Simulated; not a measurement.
OsO₂ (rutile, P4_2/mnm) at seven volumes, the unnamed program at the PBE level (PAW), shape and atoms relaxed at each. One row is withheld.

```tsv
V (Å³/atom)	P (GPa)
9.883	32.10
10.209	19.59
10.535	8.98
10.861	0.00
11.186	-7.60
11.512	?
11.838	-19.33
```

Task: Fit the shown pressures and predict the withheld one.

Result: P = (3/2)B₀(x^(7/2) − x^(5/2))[1 + (3/4)(B′ − 4)(x − 1)] with x = (V₀/V)^(2/3). Least squares on the six rows gives V₀ = 10.861 Å³/atom, B₀ = 274 GPa, B′ = 4.60. At V = 11.512, x = 0.9619 and P = -13.95 GPa. The run itself gave -13.98 GPa.

The workflow started from an entry of the Crystallography Open Database (COD). Its standing as an ambient phase is unchecked. Symmetry was held in the PBE relaxation; whether a distortion lowers the energy is not shown. The run is not spin-polarised. Scalar-relativistic: spin–orbit coupling is off unless named, which matters more the heavier the elements.

Potentials: the later of the program's two PAW sets.
